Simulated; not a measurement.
Ti₂N:
```yaml
crystal:
  lattice:
    - [-2.05297, 2.05297, 4.38716]
    - [2.05297, -2.05297, 4.38716]
    - [2.05297, 2.05297, -4.38716]
  atoms:
    - { symbol: Ti, position: [0.98129, 0.48129, 0.50000] }
    - { symbol: Ti, position: [0.23129, 0.23129, 0.00000] }
    - { symbol: Ti, position: [0.76871, 0.76871, 0.00000] }
    - { symbol: Ti, position: [0.51871, 0.01871, 0.50000] }
    - { symbol: N, position: [0.75000, 0.25000, 0.50000] }
    - { symbol: N, position: [0.00000, 0.00000, 0.00000] }
```

Relaxed with PBEsol. Special points in fractions of this cell's reciprocal vectors: Γ (0.000, 0.000, 0.000); X (0.000, 0.000, 0.500); P (0.250, 0.250, 0.250); N (0.000, 0.500, 0.000); M (0.500, 0.500, -0.500); S (0.305, 0.695, -0.305); S0 (-0.305, 0.305, 0.305); R (-0.109, 0.109, 0.500); G (0.500, 0.500, -0.109).

Question: List the band energies nearest the Fermi level at these points for PBEsol (plane waves, PAW).

Answer: In eV from the Fermi level; about four levels below and three above (degenerate sets whole), none deeper than 8.9 eV; points with the same levels are listed once.

| k | below | above |
|---|---|---|
| Γ | -2.01 -1.62 -0.19 -0.19 | 0.27 0.72 1.51 1.51 |
| X | -1.00 -1.00 -0.82 -0.82 | 0.47 0.47 0.49 0.49 |
| P | -1.05 -1.05 -0.68 -0.68 | 0.43 0.43 0.51 0.51 |
| N | -1.45 -1.00 -0.93 -0.91 | 0.59 1.24 1.37 |
| M | -2.05 -2.05 -1.03 -1.03 | 1.81 1.81 2.18 2.18 |
| S | -1.66 -1.42 -1.25 -0.72 | 0.71 0.76 1.85 |
| R | -1.21 -1.21 -0.84 -0.84 | 0.09 0.09 0.83 0.83 |

Space group I4_1/amd (anti-anatase). The workflow started from a Materials Project entry (that database holds measured and hypothetical structures alike); the Crystallography Open Database files this formula in space group No. 141, but the cells were not matched. Whether it is the stable phase at ambient conditions was not checked. Symmetry was held in the PBEsol relaxation; of distortions, only those at the zone centre were tested. No spin polarisation was allowed.

Potentials: the later of the program's two PAW sets.
